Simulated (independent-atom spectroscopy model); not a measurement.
X-ray reflectivity of In₂O₃ / BaTiO₃ / InP / SiO₂

Model calculation of the specular X-ray reflectivity by Parratt recursion with Névot-Croce roughness and Henke factors; no beam divergence or background; θ is the grazing angle of incidence, not 2θ. Photon energy 8047.8 eV; layers from the top.

| layer | density (g/cm³) | thickness (nm) | roughness of its top (nm) |
| --- | --- | --- | --- |
| In₂O₃ | 6.24 | 10.4 | 0.36 |
| BaTiO₃ | 5.27 | 3 | 0.88 |
| InP | 4.5 | 13.1 | 0.66 |
| SiO₂ | 2.2 | substrate | 0.17 |

(θ (°), log₁₀ R): (0.090, -0.02), (0.130, -0.03), (0.170, -0.04), (0.210, -0.06), (0.250, -0.08), (0.290, -0.14), (0.330, -0.35), (0.370, -0.59), (0.410, -0.84), (0.450, -1.50), (0.490, -1.76), (0.530, -1.75), (0.570, -2.13), (0.610, -2.15), (0.650, -1.98), (0.690, -2.18), (0.730, -2.67), (0.770, -2.63), (0.810, -2.50), (0.850, -2.74), (0.890, -3.20), (0.930, -2.98), (0.970, -2.87), (1.010, -3.16), (1.050, -3.58), (1.090, -3.22), (1.130, -3.10), (1.170, -3.35), (1.210, -3.79), (1.250, -3.57), (1.290, -3.45), (1.330, -3.75), (1.370, -4.30), (1.410, -3.84), (1.450, -3.64), (1.490, -3.86), (1.530, -4.32), (1.570, -4.08), (1.610, -3.89), (1.650, -4.12)

The reflectivity stays below one half from 0.33° on. Away from its ends the grid shows 7 minima deeper than 0.02 in log₁₀ R, and log₁₀ R is -4.1 at 1.65°.
